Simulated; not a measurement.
Sensitivity of the gradients in Rb₃AlO₃ to the input

Cell: a Materials Project structure (computed, not necessarily an observed phase), atoms as given.

Space group C2/m (No. 12); a = 7.2600, b = 11.4174, c = 6.7903 Å, β = 104.33°.

| site | Wyckoff | site symmetry | x | y | z |
| --- | --- | --- | --- | --- | --- |
| Rb1 | 4i | m | 0.3697 | 0.0000 | 0.6531 |
| Rb3 | 4h | 2 | 0.5000 | 0.3017 | 0.5000 |
| Rb5 | 4g | 2 | 0.5000 | 0.2322 | 0.0000 |
| Al | 4i | m | 0.8439 | 0.0000 | 0.8537 |
| O9 | 8j | 1 | 0.7267 | 0.8735 | 0.7380 |
| O13 | 4i | m | 0.9010 | 0.0000 | 0.1321 |

One atom of each set is listed; the run and its k-mesh use a cell of 14 atoms with edges of 6.77, 6.77, 6.79 Å.

Reference run. All values are calculated (DFT, PBE, plane waves and PAW, scalar-relativistic, 420 eV cutoff, Γ-centred 4×4×3 k-points, Fermi–Dirac smearing 0.02 eV), not measured.

Q: The input is changed as follows: `basis.ecutwfc`: not typed → 400 eV. What happens to V_zz (10²¹ V/m²) and η?

A: 

| site | V_zz reference | η reference | V_zz changed | η changed |
| --- | --- | --- | --- | --- |
| Rb1 | -7.70 | 0.88 | -7.70 | 0.88 |
| Rb3 | -1.86 | 0.89 | -1.86 | 0.89 |
| Rb5 | -3.41 | 0.04 | -3.41 | 0.04 |
| Al | 2.96 | 0.12 | 2.96 | 0.12 |
| O9 | -1.78 | 0.84 | -1.77 | 0.84 |
| O13 | 2.57 | 0.14 | 2.56 | 0.14 |

No V_zz moves by more than 0.01. SCF iterations: 7 and 8. New warnings: cutoff below recommended. In the changed run the cutoff of 400 eV lies below the one recommended for these PAW files, yet the gradients stay close to the reference.

On the reference run: The largest force is 0.4 eV/Å, so the atoms aren't at the calculated equilibrium and relaxing them would move these values. Without spin–orbit coupling (the program notes it for Rb) the gradients can shift by some per cent, and by up to a factor of two, as the program warns.

Time and hardware: of two timed runs behind this (inputs of 14 atoms), the shorter took 43 s of wall time and the longer 45 s, on one thread of Arm Neoverse N1. Launch command: `dft run input.yaml --threads 1 --pin off --max-ram 2560MiB --backend cpu --events-out ev --progress --plain --runs-dir out`. The hosts were shared, and the program was a development build.
